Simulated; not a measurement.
ZnO (rock salt, space group No. 225), PBE in a plane-wave PAW code, all energies at zero smearing, with the estimated change up to a 700 eV cutoff added, with one set of potentials and settings (totals compare only within such a set). Cell of 2 atoms (1 O, 1 Zn): -3886.552 eV.

```
element                            reference phase  E (eV/atom)
-------  -----------------------------------------  -----------
O        C2/m, 4 atoms in the cell, spin-polarised    -565.0000
Zn                       C2/m, 3 atoms in the cell   -3319.0295
```

Formation energy per atom, worked out: (-3886.552 − 1×(-565.0000) − 1×(-3319.0295))/2 = -1.261 eV/atom (-122 kJ per mol of atoms), at 0 K, without zero-point energy or fitted corrections.

Space group Fm-3m (rock salt). This is a known high-pressure phase of the composition, computed here at zero pressure and temperature. The cell was relaxed with PBE under the symmetry of its start; its stability against distortions is not shown here. The volume moved by 21 % from the start of the relaxation. The references are the lowest solids computed at this level, not always the standard phases (solids in place of the gases).

Potentials: the later of the program's two PAW sets.
